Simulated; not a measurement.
MgCu2-type CmPt2

The computed numbers are results of PBE, scalar-relativistic (collinear spin) in a plane-wave PAW code at 420 eV, 8×8×8 k-mesh, Gaussian smearing of 0.05 eV; PAW files: the program's generated set soft_2.

```yaml
crystal:
  lattice:
    - [0.00000, 3.87156, 3.87156]
    - [3.87156, 0.00000, 3.87156]
    - [3.87156, 3.87156, 0.00000]
  atoms:
    - { symbol: Cm, position: [0.75000, 0.75000, 0.75000] }
    - { symbol: Cm, position: [0.50000, 0.50000, 0.50000] }
    - { symbol: Pt, position: [0.12500, 0.12500, 0.12500] }
    - { symbol: Pt, position: [0.62500, 0.12500, 0.12500] }
    - { symbol: Pt, position: [0.12500, 0.62500, 0.12500] }
    - { symbol: Pt, position: [0.12500, 0.12500, 0.62500] }
```

The start was a prototype's sites filled with these elements; the Crystallography Open Database holds the compound in this structure.

Magnetic state: antiferromagnetic, site spin moments Cm 6.69, -6.69 μB.

Problem. Which orbitals carry the states at the Fermi level, and how many states are there?

Solution. Within 0.1 eV of it: Pt 5d 35 %, Cm 6d 31 %, Cm 5f 18 % (shares among the projected shells). The density of states at the Fermi level is about 2.5 states/eV per cell, averaged over 0.3 eV.

Density of states (tetrahedra, averaged over 0.3 eV; states/eV per cell of 6 atoms; energy in eV from the Fermi level; projections on Löwdin-orthogonalised atomic orbitals, summed over sites):

```tsv
E	total	Pt 5d up	Pt 5d down	Cm 5f down	Cm 5f up	Cm 6d up
-7.60	0.8	0.1	0.1	0.0	0.0	0.0
-7.30	1.3	0.2	0.2	0.0	0.0	0.0
-7.00	1.4	0.2	0.2	0.0	0.0	0.1
-6.70	1.2	0.2	0.2	0.0	0.0	0.1
-6.40	0.8	0.2	0.2	0.0	0.0	0.0
-6.10	1.7	0.5	0.5	0.0	0.0	0.1
-5.80	5.7	1.7	1.7	0.0	0.0	0.4
-5.50	5.8	1.9	1.9	0.0	0.0	0.3
-5.20	7.6	2.8	2.8	0.1	0.1	0.3
-4.90	7.5	2.9	2.9	0.1	0.1	0.3
-4.60	10.5	4.5	4.5	0.1	0.1	0.3
-4.30	9.6	4.0	4.0	0.2	0.2	0.3
-4.00	9.9	3.9	3.9	0.3	0.3	0.4
-3.70	10.1	3.6	3.6	0.6	0.6	0.4
-3.40	12.7	4.0	4.0	1.4	1.4	0.5
-3.10	19.7	3.4	3.4	5.7	5.7	0.4
-2.80	29.8	3.2	3.2	10.9	10.9	0.4
-2.50	11.7	3.1	3.1	2.0	2.0	0.4
-2.20	8.7	2.9	2.9	0.9	0.9	0.3
-1.90	16.4	6.6	6.6	1.0	1.0	0.3
-1.60	6.2	2.7	2.7	0.2	0.2	0.1
-1.30	5.0	2.1	2.1	0.1	0.1	0.2
-1.00	2.7	1.0	1.0	0.0	0.0	0.2
-0.70	3.6	1.1	1.1	0.1	0.1	0.4
-0.40	6.1	1.7	1.7	0.2	0.2	0.5
-0.10	2.6	0.5	0.5	0.2	0.2	0.3
0.20	3.3	0.3	0.3	0.4	0.4	0.5
0.50	3.8	0.4	0.4	0.7	0.7	0.4
0.80	17.4	0.9	0.9	6.7	6.7	0.9
1.10	25.8	0.7	0.7	11.3	11.3	0.6
1.40	5.4	0.4	0.4	1.2	1.2	0.9
1.70	6.3	0.6	0.6	0.6	0.6	1.6
2.00	6.7	0.7	0.7	0.4	0.4	1.8
2.30	10.1	1.1	1.1	0.3	0.3	2.7
2.60	4.2	0.4	0.4	0.1	0.1	1.1
2.90	1.2	0.1	0.1	0.1	0.1	0.3
3.20	1.7	0.1	0.1	0.1	0.1	0.5
3.50	1.4	0.1	0.1	0.0	0.0	0.4
3.80	1.7	0.1	0.1	0.0	0.0	0.4
4.10	2.6	0.1	0.1	0.0	0.0	0.7
4.40	1.1	0.1	0.1	0.0	0.0	0.3
4.70	2.5	0.1	0.1	0.0	0.0	0.8
5.00	1.7	0.1	0.1	0.0	0.0	0.6
5.30	2.0	0.1	0.1	0.0	0.0	0.7
5.60	3.0	0.1	0.1	0.0	0.0	1.1
5.90	4.4	0.1	0.1	0.0	0.0	1.5
```

Without a U the 5f levels of Cm lie too near the Fermi level, so their share of the states there, and what hangs on it, is overstated. No spin–orbit coupling, a notable omission for heavy elements. The run wasn't fully tested for a lower electronic state. Site moments are of spin, integrated over atomic spheres. The relaxed cell is 5 % larger in volume than the cell of this structure in the Crystallography Open Database (18.47 Å³/atom, 1973).

Timing: the run behind this (6 atoms in its input, 2 SCF iterations) needed 3.2 min of wall time on 4 threads of Arm Neoverse N1, with a peak memory of 1.4 GiB. Command: `dft run input.yaml --threads 4 --pin off --max-ram 8192MiB --backend cpu --events-out ev --progress --plain --runs-dir out`. The host was shared, and the program was a development build.
